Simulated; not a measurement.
# Mn3Si: computed property card

Mn$_{3}$Si:
```cif
data_Mn6Si2
_chemical_formula_sum 'Mn6 Si2'
_space_group_name_H-M_alt 'P 1'
_space_group_IT_number 1
_cell_length_a 2.72919
_cell_length_b 5.47159
_cell_length_c 5.62348
_cell_angle_alpha 90.000
_cell_angle_beta 90.000
_cell_angle_gamma 90.000
loop_
_space_group_symop_operation_xyz
  'x, y, z'
loop_
_atom_site_label
_atom_site_type_symbol
_atom_site_fract_x
_atom_site_fract_y
_atom_site_fract_z
_atom_site_occupancy
Mn1 Mn 0.00000 0.75000 0.74830 1
Mn2 Mn 0.00000 0.75000 0.25170 1
Mn3 Mn 0.50000 0.50000 0.00000 1
Si1 Si 0.50000 0.50000 0.50000 1
Mn4 Mn 0.00000 0.25000 0.74830 1
Mn5 Mn 0.00000 0.25000 0.25170 1
Mn6 Mn 0.50000 0.00000 0.00000 1
Si2 Si 0.50000 0.00000 0.50000 1
```
The run is spin-polarised; directions of the spins, atom by atom: 0 0 ↑ 0 0 0 ↓ 0.

Space group P4/mmm (No. 123) if the spins and a slight orthorhombic distortion are ignored; conventional cell, averaged in the plane: a = b = 2.732 Å, c = 5.623 Å, α = β = γ = 90.00°. The relaxed antiferromagnetic cell above is orthorhombic (Pmmm, No. 47).

Method: plane-wave PAW PBEsol. Structure relaxed to zero pressure with the same functional. Other levels are named where they apply.

**Cell and energy**

```json
{
  "volume_per_atom": "10.50 Å³",
  "density": "7.63 g/cm³",
  "Formation energy from the elements (no fitted shifts)": "-0.25 eV/atom"
}
```

**Electronic structure**

```json
{
  "electronic_character": "metallic (no gap)",
  "Density of states at the Fermi level": "0.87 states/eV per atom (mean over ±0.08 eV)"
}
```

**Magnetism**

```json
{
  "magnetic_order": "antiferromagnetic",
  "net_moment": "0.00 μB per atom"
}
```

**Mechanics**

```json
{
  "Bulk modulus (Birch–Murnaghan fit)": "265 GPa",
  "Pressure derivative B′": "4.7"
}
```

The first step of the workflow began from a Materials Project structure, measured or hypothetical; the Crystallography Open Database copy checked does not list it. COD files the formula under space group No. 225. Its standing as an ambient phase is unchecked. The cell was relaxed with PBEsol under the symmetry of its start, as lowered by the spin order; its stability against distortions is not shown here. Spin order of the final state: antiferromagnetic, chosen from 5 collinear starts compared on coarse meshes (ties went to the first, and starts can fall back to one state), not a proven ground state. Point labels and valley counts follow the cell and symmetry of the run, lower than the named group. The references are the lowest solids computed at this level, not always the standard phases.

Potentials: the later of the program's two PAW sets.
